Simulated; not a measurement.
**Calculated ⁸¹Br NMR of the central transition for CuH₆BrN₂**

Cell: a diffraction structure from the COD whose atoms were relaxed with PBE, the cell held.

```
Cu H Br N
1.0
     3.30100   -6.43950    0.00000
     3.30100    6.43950    0.00000
    -2.46862    0.00000    5.31575
Cu H Br N
2 12 2 4
Direct
  0.00000 0.00000 0.00000
  0.00000 0.00000 0.50000
  0.40860 0.17930 0.28774
  0.82070 0.59140 0.21226
  0.59140 0.82070 0.71226
  0.17930 0.40860 0.78774
  0.40180 0.14435 0.99524
  0.85565 0.59820 0.50476
  0.59820 0.85565 0.00476
  0.14435 0.40180 0.49524
  0.28382 0.90753 0.08891
  0.09247 0.71618 0.41109
  0.71618 0.09247 0.91109
  0.90753 0.28382 0.58891
  0.36151 0.63849 0.25000
  0.63849 0.36151 0.75000
  0.30260 0.06204 0.10094
  0.93796 0.69740 0.39906
  0.69740 0.93796 0.89906
  0.06204 0.30260 0.60094
```

Atom numbers follow the list; atoms alike are taken as one site, whose name carries the number of the first.

Method: Kohn–Sham DFT, r2SCAN, plane waves and PAW, scalar-relativistic, 500 eV cutoff, Γ-centred 5×5×5 k-points, Fermi–Dirac smearing 0.02 eV.

⁸¹Br has I = 3/2 and Q = 257.9 mb (Pyykkö 2018); at 35.2 T its Larmor frequency is ν₀ = 406.2 MHz. Only the quadrupole interaction is simulated: positions count from each site's isotropic chemical shift, and shift anisotropy, dipolar and J coupling are left out.

(1) Give C_Q, η, the quadrupolar product P_Q = |C_Q|(1 + η²/3)^½, the second-order isotropic shift and the breadth of the pattern (static powder) for each Br site.

Results:

(1) 

```csv
site,first shell,C_Q (MHz),η,P_Q (MHz),δ_QIS (ppm),breadth (kHz)
Br,6 H at 2.48–2.60 Å; also 2 Cu at 3.49 Å,31.3,0.28,31.7,-152,391
```

δ_QIS = −(ν_Q²/30ν₀²)[I(I+1) − 3/4](1 + η²/3) × 10⁶ ppm with ν_Q = 3|C_Q|/[2I(2I−1)]; it falls as 1/B₀² in ppm, and the breadth as 1/B₀ in kHz.

The largest force is 0.4 eV/Å, so the atoms aren't at the calculated equilibrium and relaxing them would move these values. The entry's hydrogen positions were far off; the other atoms hardly move on relaxation.

The run behind this (20 atoms in its input) took 65 s (wall time) on one thread of AMD EPYC 7R13 (Zen 3). Command: `dft run input.yaml --threads 1 --pin off --max-ram 3072MiB --backend cpu --events-out ev --progress --plain --runs-dir out`. The host was shared, so the time is rough. The program was a development build.
